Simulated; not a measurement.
Values for one crystal, relaxed and computed with PBEsol in a plane-wave PAW code; other levels are named.

- Volume per atom = 23.02 Å³
- Electronic character = metallic (no gap)
- Elastic constants (relaxed ions, GPa) = C11 = 77.7, C12 = 14.1, C44 = 5.4
- Debye temperature from the elastic constants = 309 K
- Poisson's ratio = 0.35
- Hill bulk and shear moduli = 35.3 and 12.1 GPa
- Pressure derivative B′ = 3.9

**Question.** Which compound is it?
A) W, A15 (β-W type)
B) Ag, A15 (β-W type)
C) Mg, A15 (β-W type)
D) Pt, R-3m (Pt on 6c, Pt on 6c, Pt on 6c)

**Answer.** C, Mg, A15 (β-W type)

Space group Pm-3n (A15 (β-W type)). The start of the workflow was typed in or built on a structure type; neither database checked (COD, Materials Project) lists it. It is not the phase usual at ambient conditions (space group No. 194). The PBEsol relaxation kept the symmetry of its start; whether a distortion lowers the energy is not shown. As this level gives no gap, shear constants depend on the k-mesh and smearing (Fermi–Dirac, 0.1 eV here).

Potentials: the earlier of the program's two PAW sets. The files were generated under PBE; for other functionals the program regenerates the frozen cores, and for LDA and PBEsol the local potential too.
